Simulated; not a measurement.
ReW (CsCl type), relaxed with r²SCAN (plane waves, PAW): a = 3.131 Å, b = 3.131 Å, c = 3.131 Å, α = 90.00°, β = 90.00°, γ = 90.00°.

| Property | Result |
|---|---|
| ΔH_f (eV/atom) | 0.06 |
| B₀ by P(V) fit (GPa) | 351 |
| K_Hill (GPa) | 352 |
| G_Hill (GPa) | 156 |
| Θ_D (K) | 374 |

**Question.** The same phase is relaxed and computed with PBEsol in the same code. What are the cell and these values now?

**Answer.** a = b = c = 3.1184 Å, α = β = γ = 90.00°.

* **ΔH_f (eV/atom)**: 0.10
* **B₀ by P(V) fit (GPa)**: 353
* **K_Hill (GPa)**: 354
* **G_Hill (GPa)**: 146
* **Θ_D (K)**: 361

Constructed cells (a structure type filled with these elements, in neither database checked): ReW, CsCl type. All cells were relaxed under the symmetry of their starts (and spin orders); stability against distortions was not tested throughout. Named crystals with no word on spin ran without spin polarisation. Spin–orbit coupling is left out wherever it is not named.

Potentials: the earlier of the program's two PAW sets. The files were generated under PBE; for other functionals the program regenerates the frozen cores, and for LDA and PBEsol the local potential too.

The program is a plane-wave DFT code.

Formation energies count from the lowest solids of the elements computed at the same level, not from gases.
